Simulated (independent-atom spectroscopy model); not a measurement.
## X-ray reflectivity of La / SiC

Simulated: specular X-ray reflectivity by Parratt recursion with Névot-Croce roughness and Henke factors; no beam divergence or background; θ is the grazing angle of incidence, not 2θ. Photon energy 8047.8 eV; layers from the top.

```tsv
layer	density (g/cm³)	thickness (nm)	roughness of its top (nm)
La	5.35	4.82	1
SiC	3.21	substrate	0.79
```

```tsv
θ (°)	log₁₀ R
0.1	-0.05
0.15	-0.08
0.2	-0.13
0.25	-0.23
0.3	-0.92
0.35	-1.23
0.4	-1.46
0.45	-1.67
0.5	-1.88
0.55	-2.08
0.6	-2.30
0.65	-2.52
0.7	-2.76
0.75	-3.01
0.8	-3.29
0.85	-3.58
0.9	-3.90
0.95	-4.23
1	-4.53
1.05	-4.72
1.1	-4.79
1.15	-4.80
1.2	-4.82
1.25	-4.86
1.3	-4.92
1.35	-5.02
1.4	-5.14
1.45	-5.29
1.5	-5.47
1.55	-5.67
1.6	-5.90
1.65	-6.17
1.7	-6.48
1.75	-6.86
1.8	-7.32
1.85	-7.97
```

The reflectivity stays below one half from 0.3° on. Away from its ends the grid shows no minima deeper than 0.02 in log₁₀ R, and log₁₀ R is -8.0 at 1.85°.
